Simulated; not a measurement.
**Computed scan of one atom of the cell: Cu3N (ReO3 type, space group Pm-3m)**

Cu$_{3}$N (ReO3 type, space group Pm-3m)

```yaml
crystal:
  lattice:
    - [3.82686, 0.00000, 0.00000]
    - [0.00000, 3.82686, 0.00000]
    - [0.00000, 0.00000, 3.82686]
  atoms:
    - { symbol: N, position: [0.00000, 0.00000, 0.00000] }
    - { symbol: Cu, position: [0.50000, 0.00000, 0.00000] }
    - { symbol: Cu, position: [0.00000, 0.00000, 0.50000] }
    - { symbol: Cu, position: [0.00000, 0.50000, 0.00000] }
```

In this cell atom 2 (Cu, nearest neighbour N at 1.913 Å; its periodic images, 3.8 Å or more away, move with it) is moved by s towards the nearest neighbour, unit vector (-1.000, 0.000, 0.000); all other atoms and the cell stay fixed.

Method: PBE (plane waves to 420 eV, PAW, scalar-relativistic). k mesh 7×7×7 (Γ-centred), Fermi-Dirac smearing 0.05 eV. Energies are smeared free energies. Compression counts positive. F∥ is the force on the atom along that direction. Cu3N is run without spin polarisation. Cu3N was relaxed with its symmetry unable to fall. ΔE is measured from the undisplaced structure.

```tsv
s (Å)	ΔE (meV/cell)	P (GPa)	F∥ (eV/Å)
-0.380	1891	17.2	12.759
-0.304	1091	10.5	8.531
-0.228	564	5.7	5.492
-0.152	236	2.4	3.255
-0.076	57	0.6	1.512
0.000	0	0.0	0.000
0.076	57	0.6	-1.512
0.152	236	2.4	-3.255
0.228	564	5.7	-5.492
0.304	1091	10.5	-8.531
0.380	1891	17.2	-12.759
```

Summary:

```
Quantity                                                                                                                                                Value
--------------------------------------------------------  ---------------------------------------------------------------------------------------------------
Energy at s = 0.380 Å                                                                                                                           1891 meV/cell
Force along the line at s = -0.380 Å                                                                                                                12.8 eV/Å
Symmetry of the curve                                                                                                           even: the same for both signs
Shape of the curve                                                                             a single well with its minimum at or next to zero displacement
Force constant k = d²E/ds² at s = 0 (finite differences)                                                                                           19.4 eV/Å²
Harmonic estimate at the end of the scan                  ½ks² = 1400 meV/cell against the computed 1891 meV/cell, so the well is stiffer than harmonic there
```

(For displaced atoms, the force is minus the slope of the energy, and its curvature is a force constant, which sets phonon frequencies.)
